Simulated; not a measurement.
Polymorphs of Si2Mo, each relaxed with DFT-PBE with PAW potentials:

A: Cmcm, a = 3.976 Å, b = 12.838 Å, c = 3.288 Å, α = β = γ = 90.00°

B: fluorite or antifluorite type (Fm-3m), a = b = c = 5.8569 Å, α = β = γ = 90.00°

C: I4/mcm, a = b = 5.996 Å, c = 5.148 Å, α = β = γ = 90.00°

D: Fddd, a = 4.6082 Å, b = 8.0604 Å, c = 8.7558 Å, α = β = γ = 90.00°

E: P6/mmm, a = b = 4.3302 Å, c = 2.5909 Å, α = β = 90.00°, γ = 120.00°

F: MoSi2 or CaC2 type (I4/mmm), a = b = 3.2169 Å, c = 7.8730 Å, α = β = γ = 90.00°

Task: Order them by energy per atom at 0 K (lowest first) at the level PBE.

Result: F (+0 meV/atom), D (+79 meV/atom), A (+356 meV/atom), C (+383 meV/atom), E (+653 meV/atom), B (+839 meV/atom)

Constructed cells (a structure type filled with these elements, in neither database checked): A; B; C; D; E. Not the usual ambient phase: A; B; C; D; E. All cells were relaxed under the symmetry of their starts (and spin orders); stability against distortions was not tested throughout. Rows with no word on spin ran without spin polarisation. Scalar-relativistic: spin–orbit coupling is off unless named, which matters more the heavier the elements.

Energies hold the estimated change up to a 700 eV cutoff; steps of a few meV lie near the error of the meshes.

Potentials: the later of the program's two PAW sets.
